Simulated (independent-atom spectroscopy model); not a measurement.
## Angle-resolved photoemission from 1.2 nm CuO on GaN

Simulated: angle-resolved photoelectron peak ratio of a uniform film on a substrate, with effective attenuation lengths from TPP-2M inelastic mean free paths (nominal band gaps) corrected for elastic scattering by the single-scattering albedo, Dirac-Hartree-Slater cross sections, magic-angle geometry in the dipole approximation. Angles are from the surface normal. Film CuO (5.7 g/cm³) on GaN (6.15 g/cm³), photon energy 1486.7 eV, peaks Cu 2p3/2 (film) and Ga 2p3/2 (substrate).

Attenuation lengths: 0.980 nm for the film peak in the film, 0.722 nm for the substrate peak in the film and 0.707 nm in the substrate.

The ratio is R = R∞·[1 − exp(−d/(L_f cos θ))]/exp(−d/(L_s cos θ)), with L_f and L_s the first two lengths and R∞ = 1.056 the ratio of the bulk signals, which holds the third.

```csv
emission angle (°),film/substrate ratio
0,3.93
10,4.06
20,4.51
30,5.44
40,7.37
45,9.11
50,11.9
55,16.9
```
